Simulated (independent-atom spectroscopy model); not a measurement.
Calculated: angle-resolved photoelectron peak ratio of a uniform film on a substrate, with effective attenuation lengths from TPP-2M inelastic mean free paths (nominal band gaps) corrected for elastic scattering by the single-scattering albedo, Dirac-Hartree-Slater cross sections, magic-angle geometry in the dipole approximation. Angles are from the surface normal. Film Zr (6.42 g/cm³) on SiC (3.21 g/cm³), photon energy 1486.7 eV, peaks Zr 3p3/2 (film) and C 1s (substrate).

Attenuation lengths: 1.97 nm for the film peak in the film, 2.03 nm for the substrate peak in the film and 2.32 nm in the substrate.

Task: The model is R = R∞·[1 − exp(−d/(L_f cos θ))]/exp(−d/(L_s cos θ)), with L_f and L_s the lengths of the film and substrate peaks in the film, and R∞ = 3.865 the ratio of the two bulk signals. How thick is the film?

```
emission angle (°)  film/substrate ratio
                 0                  14.1
                10                  14.5
                20                  15.9
                30                  18.9
                40                  24.7
                45                  29.9
                50                  37.9
                55                  51.7
```

Result: d = 3.1 nm. At normal emission 1 − exp(−d/L_f) = 0.793 and exp(−d/L_s) = 0.217, which gives R ≈ 14.1.
